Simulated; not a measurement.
Here is the system:

AsRu:
```
CELL_PARAMETERS angstrom
      5.73137     0.00000     0.00000
      0.00000     3.34231     0.00000
      0.00000     0.00000     6.35608
ATOMIC_POSITIONS crystal
  As 0.69633 0.25000 0.06959
  As 0.30367 0.75000 0.93041
  As 0.80367 0.75000 0.56959
  As 0.19633 0.25000 0.43041
  Ru 0.49557 0.25000 0.70448
  Ru 0.50443 0.75000 0.29552
  Ru 0.00443 0.75000 0.20448
  Ru 0.99557 0.25000 0.79552
```
The run is spin-polarised; directions of the spins, atom by atom: 0 0 0 0 ↓ ↓ ↓ ↓.

This is the r²SCAN-relaxed structure.

All from the unnamed program at the r²SCAN level (PAW), unless another level is named. Give the electronic character.

metallic (no gap).

Predict the density of states at the Fermi level.

0.32 states/eV per atom (mean over ±0.08 eV).

Space group Pnma. The first step of the workflow began from a Materials Project structure, measured or hypothetical; the Crystallography Open Database copy checked does not list it. Its standing as an ambient phase is unchecked. The r²SCAN relaxation kept the symmetry of its start; its stability against distortions is not shown here. Magnetic state: weakly ferromagnetic (about 0.3 μB per Ru), not a proven ground state. Real RuAs is not a ferromagnet: it is a paramagnetic metal at room temperature and turns into a non-magnetic insulator on cooling, so the density of states above belongs to this r²SCAN state, not to the measured material. The program gave a warning on the electronic state, which may not be the lowest. Scalar-relativistic: spin–orbit coupling is off unless named, which matters more the heavier the elements.

Potentials: the later of the program's two PAW sets.
